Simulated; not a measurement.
**From formation energies to a reaction energy: Ta2AlN3**

Theory: DFT PBE, scalar-relativistic, plane waves, PAW. Settings: cutoff 420 eV, Γ-centred meshes spaced at most about 0.3 Å⁻¹, and about 0.25 Å⁻¹ or finer for metals (2π included), Gaussian smearing. No spin polarisation.

Formation energies are uncorrected and refer to the elements' standard structures at the same level (N₂ as a molecule).

All energies are static (0 K, no zero-point motion). Spin–orbit coupling, which can matter for Ta, is left out.

A trial structure of Ta2AlN3 (reached from: Ta and Al ordered on tungsten carbide sites; relaxed: space group P-6m2 (No. 187), a = 2.928 Å, c = 8.366 Å) has a formation energy of -0.925 eV/atom. At its composition the lowest mixture among the elements and 10 reference phases computed alike (others may be missing) consists of these:

```csv
phase,source,ΔE_f (eV/atom)
AlN (P6_3mc),COD,-1.368
TaN (P-62m),Materials Project,-1.164
```

**Question.** Write the balanced decomposition and find its energy per atom, per formula unit and per mole of formula units.

**Answer.** Balancing Ta, Al and N gives Ta2AlN3 → AlN + 2 TaN. The left side holds 6 atoms, and the products take 2/6 (AlN) and 4/6 (TaN) of them. The mixture therefore lies at 2/6 × (-1.368) + 4/6 × (-1.164) = -1.232 eV/atom. The reaction energy is -1.232 − (-0.925) = -0.307 eV/atom. Times 6 atoms that is -1.842 eV per Ta2AlN3, and times 96.485 it is -178 kJ per mole of Ta2AlN3. Decomposition is downhill, so the trial structure is unstable against this mixture.
